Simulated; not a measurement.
NaYS2:
```cif
data_Na3S6Y3
_chemical_formula_sum 'Y3 Na3 S6'
_space_group_name_H-M_alt 'R-3m :H'
_space_group_IT_number 166
_space_group_name_Hall '-R 3 2"'
_cell_length_a 3.98463
_cell_length_b 3.98463
_cell_length_c 20.04535
_cell_angle_alpha 90.000
_cell_angle_beta 90.000
_cell_angle_gamma 120.000
loop_
_atom_site_label
_atom_site_type_symbol
_atom_site_symmetry_multiplicity
_atom_site_Wyckoff_symbol
_atom_site_fract_x
_atom_site_fract_y
_atom_site_fract_z
_atom_site_occupancy
Y1 Y 3 b 0.00000 0.00000 0.50000 1
Na1 Na 3 a 0.00000 0.00000 0.00000 1
S1 S 6 c 0.00000 0.00000 0.24213 1
```
(The calculation used a cell of 4 atoms; values per cell refer to that cell.)

Relaxed at zero pressure with plane-wave PAW PBE.

Problem. The volume is raised by 9 % and shape and atoms relax at that volume. What pressure results, and how do the axes share the change?

Solution. -3.2 GPa; a 2.2 %, b 2.2 %, c 4.4 %; the energy rises by 22 meV/atom.

Problem. The gap sampled on the k-mesh is 2.32 eV before. And after?

Solution. 2.46 eV.

Problem. Give the new structure.

Solution. 
Space group R-3m, hexagonal axes (No. 166); a = b = 4.0707 Å, c = 20.9349 Å, α = β = 90.00°, γ = 120.00°

```json
[
 {"atom": "Y", "site": "3b", "symmetry": "-3m", "x": "0.0000", "y": "0.0000", "z": "0.5000"},
 {"atom": "Na", "site": "3a", "symmetry": "-3m", "x": "0.0000", "y": "0.0000", "z": "0.0000"},
 {"atom": "S", "site": "6c", "symmetry": "3m", "x": "0.0000", "y": "0.0000", "z": "0.2388"}
]
```

The phase is kept; no other phase was compared at this pressure.

The workflow started from an entry of the Crystallography Open Database (COD, 302 K). Whether it is the stable phase at ambient conditions was not checked. Symmetry was held in the PBE relaxation; its stability against distortions is not shown here. No spin polarisation was allowed. Scalar-relativistic: spin–orbit coupling is off unless named, which matters more the heavier the elements.

Potentials: the later of the program's two PAW sets.
